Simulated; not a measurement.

Input and command of a plane-wave DFT calculation:

```yaml
crystal:
  lattice:
    - [5.07219982, 0.0, 0.0]
    - [0.0, 4.47039986, 0.0]
    - [0.0, 0.0, 7.5309]
  atoms:
    - { symbol: Se, position: [0.5, 0.75160001, 0.0] }
    - { symbol: Se, position: [0.5, 0.24839999, 0.5] }
    - { symbol: Se, position: [0.0, 0.62190001, 0.3748] }
    - { symbol: Se, position: [0.0, 0.37809999, 0.8748] }
    - { symbol: O, position: [0.24699999, 0.65200001, 0.84100002] }
    - { symbol: O, position: [0.75300001, 0.34799999, 0.34100002] }
    - { symbol: O, position: [0.75300001, 0.65200001, 0.84100002] }
    - { symbol: O, position: [0.24699999, 0.34799999, 0.34100002] }
    - { symbol: O, position: [0.5, 0.12000002, 0.96100003] }
    - { symbol: O, position: [0.5, 0.87999998, 0.46100003] }
    - { symbol: O, position: [0.0, 0.24600001, 0.67199999] }
    - { symbol: O, position: [0.0, 0.75399999, 0.17199999] }
basis:
  ecutwfc: 420
kpoints:
  mp_grid: { grid: [4, 4, 2] }
hamiltonian:
  xc: pbe
scf:
  occupations: { method: gaussian, width: 0.1 }
  lower_state_search: "off"
output:
  forces: true
  stress: true
  eigenvalues: true
relax:
  adjacent_minimum: "off"
  f_tol: 0.04
  max_steps: 70
  cell: { stress_tol: 0.4 }
```

```bash
dft run input.yaml --threads 1 --pin off --max-ram 2560MiB --backend cpu --events-out ev --progress --plain --runs-dir out
```

Processor: Intel(R) Xeon(R) Processor @ 2.50GHz (Skylake/Cascade Lake), 1 thread, on a host shared with other jobs.

Task: Estimate time, memory and problem size.

Result: About 7.4 min, peak memory 0.52 GiB. It solves 68 bands at 18 k points (after reduction by symmetry) with about 3865 plane waves (on the last cell), in 83 SCF iterations over 10 ionic steps.
